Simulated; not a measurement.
The relaxed structure here is a generated cell of Hf: the first start was made by placing the elements on the sites of a structure type, and the end was not matched to a known phase here, so it may be hypothetical. Known forms of Hf include space group No. 194.

A relaxed structure of Hf. Space group Fd-3m (No. 227), diamond type. The numbers are results of PBE (plane waves to 420 eV, PAW, scalar-relativistic), not measurements.

```xyz
2
Lattice="0.0000 3.2727 3.2727 3.2727 0.0000 3.2727 3.2727 3.2727 0.0000" Properties=species:S:1:pos:R:3 pbc="T T T"
Hf     1.6364     1.6364     1.6364
Hf     0.0000     0.0000     0.0000
```

```json
{
 "volume_per_atom": "35.05 Å³",
 "band_gap": "zero (metallic)",
 "Density of states at the Fermi level": "about 2.4 states/eV/atom (0.05 eV Fermi–Dirac broadening, 12×12×12 k-mesh)",
 "shortest_distances": "Hf–Hf 2.83 Å",
 "k-mesh": "12×12×12"
}
```

Band energies at high-symmetry points (eV from the Fermi level; labels of this space group; no spin-orbit coupling), from −5 eV up to 1.7 eV:

| point | energies |
|---|---|
| Γ | -0.30 -0.30 0.14 0.14 0.14 |
| X | -1.25 -1.25 -1.21 -1.21 0.34 0.34 |
| U | -1.73 -1.26 -1.03 -0.82 -0.01 1.12 1.48 |
| K | -1.73 -1.26 -1.03 -0.82 -0.01 1.12 1.48 |
| L | -3.00 -0.84 -0.26 -0.26 -0.06 0.21 0.21 |
| W | -1.24 -1.24 -1.23 -1.23 1.01 1.01 1.06 1.06 |

The run was not spin-polarised, so it does not test whether this cell would be magnetic.

The run could not lose the symmetry of its start: the end is stationary, and may be a saddle point rather than a minimum.

All atoms sit on sites fixed by symmetry, so only the cell could relax.
